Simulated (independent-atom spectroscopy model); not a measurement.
Simulated: angle-resolved photoelectron peak ratio of a uniform film on a substrate, with effective attenuation lengths from TPP-2M inelastic mean free paths (nominal band gaps) corrected for elastic scattering by the single-scattering albedo, Dirac-Hartree-Slater cross sections, magic-angle geometry in the dipole approximation. Angles are from the surface normal. Film AlN (3.17 g/cm³) on MgO (3.58 g/cm³), photon energy 5414.7 eV, peaks Al 1s (film) and Mg 1s (substrate).

Attenuation lengths: 6.79 nm for the film peak in the film, 7.18 nm for the substrate peak in the film and 7.19 nm in the substrate.

Task: The model is R = R∞·[1 − exp(−d/(L_f cos θ))]/exp(−d/(L_s cos θ)), with L_f and L_s the lengths of the film and substrate peaks in the film, and R∞ = 1.114 the ratio of the two bulk signals. How thick is the film?

| emission angle (°) | film/substrate ratio |
| --- | --- |
| 0 | 54.1 |
| 10 | 57.5 |
| 20 | 69.8 |
| 30 | 99.7 |
| 40 | 180 |
| 45 | 276 |

Result: d = 28 nm. At normal emission 1 − exp(−d/L_f) = 0.984 and exp(−d/L_s) = 0.0203, which gives R ≈ 54.1.
